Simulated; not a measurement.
Mn$_{5}$Ge$_{3}$:
```
Mn5Ge3
1.0
    7.19117     0.00000     0.00000
   -3.59559     6.22774     0.00000
    0.00000     0.00000     5.00007
Mn Ge
10 6
Direct
  0.24126   0.24126   0.75000
  0.75874   0.75874   0.25000
  0.00000   0.24126   0.25000
  0.00000   0.75874   0.75000
  0.75874   0.00000   0.75000
  0.24126   0.00000   0.25000
  0.33333   0.66667   0.00000
  0.66667   0.33333   0.00000
  0.66667   0.33333   0.50000
  0.33333   0.66667   0.50000
  0.60516   0.00000   0.25000
  0.39484   0.00000   0.75000
  0.60516   0.60516   0.75000
  0.39484   0.39484   0.25000
  0.00000   0.60516   0.25000
  0.00000   0.39484   0.75000
```
The run started spin-polarised and ended ferromagnetic.

Relaxed with r²SCAN.

Task: Map the spin density (μB/Å³) on the plane through (0.241, 0.241, 0.750) spanned by u = [1, 1, 0] and v = [1, -1, 0] in lattice vectors, from the unnamed program at the r²SCAN level (PAW).

Result: x is the fraction of u, y of v (the angle between them is 90°; rows are the nearest grid lines); atoms in the plane include Mn at (0.00, 0.00), Mn at (0.50, 0.50), Mn at (0.14, 0.62), Mn at (0.64, 0.12), Mn at (0.14, 0.38), Mn at (0.64, 0.88), Ge at (0.46, 0.70), Ge at (0.96, 0.20), Ge at (0.36, 0.00), Ge at (0.86, 0.50).
```
|9731000000000000000000000000000001379|
|1000000000000000000000000000000000001|
|0000000000000000000000111000000000000|
|0000000000000000000013797310000000000|
|0000000000000000000000000000000000000|
|0000000000000000000000000000000000000|
|0000000000000000000000000000000000000|
|0000000000000000000000000000000000000|
|0001343100000000000000000000000000000|
|0002565200000000000000000000000000000|
|0000111000000000000000000000000000000|
|0000000000000000245420000000000000000|
|0000000000000000245420000000000000000|
|0000111000000000000000000000000000000|
|0002565200000000000000000000000000000|
|0001343100000000000000000000000000000|
|0000000000000000000000000000000000000|
|0000000000000000000000000000000000000|
|0000000000000000000000000000000000000|
|0000000000000000000000000000000000000|
|0000000000000000000013797310000000000|
|0000000000000000000000111000000000000|
|1000000000000000000000000000000000001|
|9731000000000000000000000000000001379|
```
Scale: ten equal steps from -0.052 (start of '0') to 7.49 (end of '9'), in the order '0123456789'; x runs from 0.000 to 1.00, y from 0.000 (bottom) to 1.00 (top). The Mn atoms in the plane are equivalent by symmetry; their peaks differ in height only because the rows pass at different distances from the nuclei.

The density is the valence pseudo-density with augmentation charge, so density and ELF within about 1 Å of a nucleus are not all-electron values.

Space group P6_3/mcm. The first step of the workflow began from a Materials Project structure, measured or hypothetical; the Crystallography Open Database copy checked does not list it. Its standing as an ambient phase is unchecked. The r²SCAN relaxation kept the symmetry of its start; its stability against distortions is not shown here. Magnetic state: ferromagnetic, the only order run, not a proven ground state. Other orbital occupations within this spin state were not tried. For itinerant 3d metals, meta-GGAs of the SCAN family and hybrids are commonly reported to give too large moments.

Potentials: the later of the program's two PAW sets.
